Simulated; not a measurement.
NbGa₃:
```cif
data_Ga3Nb
_chemical_formula_sum 'Nb1 Ga3'
_space_group_name_H-M_alt 'P 1'
_space_group_IT_number 1
_cell_length_a 5.11882
_cell_length_b 5.11882
_cell_length_c 5.11882
_cell_angle_alpha 136.533
_cell_angle_beta 136.533
_cell_angle_gamma 63.158
loop_
_space_group_symop_operation_xyz
  'x, y, z'
loop_
_atom_site_label
_atom_site_type_symbol
_atom_site_fract_x
_atom_site_fract_y
_atom_site_fract_z
_atom_site_occupancy
Nb1 Nb 0.00000 0.00000 0.00000 1
Ga1 Ga 0.50000 0.50000 0.00000 1
Ga2 Ga 0.75000 0.25000 0.50000 1
Ga3 Ga 0.25000 0.75000 0.50000 1
```

Relaxed with r²SCAN.

**Question.** Which orbitals make up the states near the Fermi level in DFT-r²SCAN with PAW potentials?

**Answer.** Within 0.5 eV of the Fermi level: Nb 4d 74 %, Ga 4p 20 %. Projections are on Löwdin-orthogonalised atomic valence shells; empty p or d shells of many metals are not among them.

**Question.** Tabulate the density of states.

**Answer.** States/eV per cell of 4 atoms, in 0.25 eV bins, energy from the Fermi level.

```
E (eV)  total  Nb 4d  Ga 4p  Ga 4s
------  -----  -----  -----  -----
-7.85    0.77   0.12   0.32   0.30
-7.60    0.73   0.12   0.29   0.29
-7.35    0.69   0.13   0.27   0.27
-7.10    0.75   0.13   0.30   0.28
-6.85    0.81   0.14   0.32   0.29
-6.60    1.05   0.17   0.39   0.42
-6.35    1.38   0.23   0.48   0.58
-6.10    1.22   0.23   0.42   0.49
-5.85    1.10   0.23   0.38   0.43
-5.60    1.00   0.23   0.34   0.39
-5.35    0.94   0.22   0.32   0.35
-5.10    0.91   0.22   0.33   0.32
-4.85    0.84   0.18   0.36   0.26
-4.60    1.11   0.24   0.50   0.31
-4.35    1.24   0.29   0.68   0.20
-4.10    1.74   0.46   0.97   0.21
-3.85    1.37   0.41   0.70   0.19
-3.60    1.39   0.42   0.73   0.18
-3.35    1.61   0.51   0.86   0.17
-3.10    1.73   0.58   0.93   0.16
-2.85    2.85   1.04   1.53   0.19
-2.60    3.35   1.54   1.56   0.17
-2.35    2.85   1.31   1.33   0.14
-2.10    2.47   1.17   1.12   0.12
-1.85    2.50   1.28   1.06   0.10
-1.60    2.62   1.57   0.91   0.07
-1.35    1.59   0.99   0.51   0.05
-1.10    1.24   0.81   0.35   0.04
-0.85    1.07   0.75   0.27   0.02
-0.60    0.97   0.73   0.21   0.01
-0.35    0.74   0.59   0.13   0.01
-0.10    0.64   0.54   0.08   0.01
0.15     0.39   0.29   0.08   0.01
0.40     0.74   0.43   0.21   0.07
0.65     1.82   0.95   0.56   0.25
0.90     2.46   1.15   0.76   0.42
1.15     2.63   1.42   0.74   0.35
1.40     2.98   1.90   0.67   0.30
1.65     2.98   1.92   0.65   0.29
1.90     3.08   1.32   1.01   0.57
2.15     2.80   1.06   0.89   0.65
2.40     2.31   0.89   0.65   0.60
2.65     1.91   0.72   0.52   0.51
2.90     2.02   0.75   0.58   0.50
3.15     2.45   0.90   0.78   0.54
3.40     2.30   0.77   0.81   0.49
3.65     1.64   0.45   0.63   0.37
3.90     1.81   0.48   0.68   0.38
4.15     1.78   0.47   0.75   0.31
4.40     1.72   0.44   0.78   0.26
4.65     1.86   0.41   0.87   0.29
4.90     2.23   0.43   1.10   0.34
```

Space group I4/mmm. The first step of the workflow began from a Materials Project structure, measured or hypothetical; the Crystallography Open Database files this formula in space group No. 139, but the cells were not matched. Whether it is the stable phase at ambient conditions was not checked. The r²SCAN relaxation kept the symmetry of its start; its stability against distortions is not shown here. The run is not spin-polarised. Spin–orbit coupling is left out wherever it is not named.

Potentials: the later of the program's two PAW sets.
